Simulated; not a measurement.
TiSiB in space group Cmcm (No. 63; Si on 4c, B on 4c, Ti on 4c) under volume change, PBEsol (plane waves, PAW), shape and atoms relaxed at each volume.

```
V (Å³/atom)  E − E(relaxed) (meV/atom)  P (GPa)
-----------  -------------------------  -------
9.966                             63.2    22.32
10.294                            26.6    13.68
10.623                             6.3     6.30
10.951                             0.0     0.00
11.280                             5.7    -5.37
11.609                            21.5    -9.93
11.937                            45.9   -13.79
```

Task: What does a third-order Birch–Murnaghan fit give for V₀, B₀ and B′?

Result: V₀ = 10.95 Å³/atom, B₀ = 193 GPa, B′ = 4.3.

The start of the workflow was typed in or built on a structure type; neither database checked (COD, Materials Project) lists it. Whether it is the stable phase at ambient conditions was not checked. The PBEsol relaxation kept the symmetry of its start; its stability against distortions is not shown here. The run is not spin-polarised.

Potentials: the earlier of the program's two PAW sets. The files were generated under PBE; for other functionals the program regenerates the frozen cores, and for LDA and PBEsol the local potential too.
